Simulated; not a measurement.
## ZnPt: stiffness from a series of strains

```yaml
crystal:
  lattice:
    - [2.86400, 0.00000, 0.00000]
    - [0.00000, 2.86400, 0.00000]
    - [0.00000, 0.00000, 3.51000]
  atoms:
    - { symbol: Zn, position: [0.50000, 0.50000, 0.50000] }
    - { symbol: Pt, position: [0.00000, 0.00000, 0.00000] }
```

Atoms are numbered in the order listed.

The geometry is COD entry 1522602, unchecked; take it as a test cell.

No spin–orbit coupling, which matters for the heavy atoms here.

Method: DFT, PBEsol, all-electron LAPW, scalar-relativistic.

Numerical set-up: a Γ-centred 11×11×9 k mesh, Fermi–Dirac smearing of 0.05 eV, basis error target 0.25 meV/atom, no spin polarisation.

The strain is applied along the Cartesian axes of the cell as listed (the other components stay zero). Fractional coordinates are held (clamped ions).

σ is the change of stress from the unstrained cell, whose pressure is -5.85 GPa (positive in compression); in σ tension is positive, so slopes are stress–strain coefficients at that pressure. In a metal the k mesh adds noise.

Only quantities that a quadratic follows smoothly over the whole series are listed; rougher ones are left out.

```tsv
εzz	σzz (GPa)	σxx (GPa)
-0.0200	-4.29	-3.19
0.0000	0.00	0.00
0.0100	1.90	1.46
0.0200	3.70	2.82
```

Problem. Fit the series and read off the stiffness at zero strain.

Solution. Least-squares fits y = p0 + p1 x + p2 x² to the rows give σzz (GPa): p1 = 200, p2 = -720; σxx (GPa): p1 = 150, p2 = -470. So C33 = 200 GPa and C13 = 150 GPa, for these axes.

Problem. One run, at εzz = -0.0100, is withheld. Predict its row.

Solution. The fits give -2.08, -1.55; the run gave -2.08, -1.54.

Run times: 5 timed runs behind this (inputs of 2 atoms) took 34 to 60 s of wall time each (median 50 s), on one thread of Intel Xeon 6975P-C (Granite Rapids) or Intel Xeon Platinum 8259CL (Skylake/Cascade Lake). Launch command: `dft run input.yaml --threads 1 --pin off --max-ram 3072MiB --backend cpu --events-out ev --progress --plain --runs-dir out`. The hosts were shared, so the times are rough. The program was a development build.
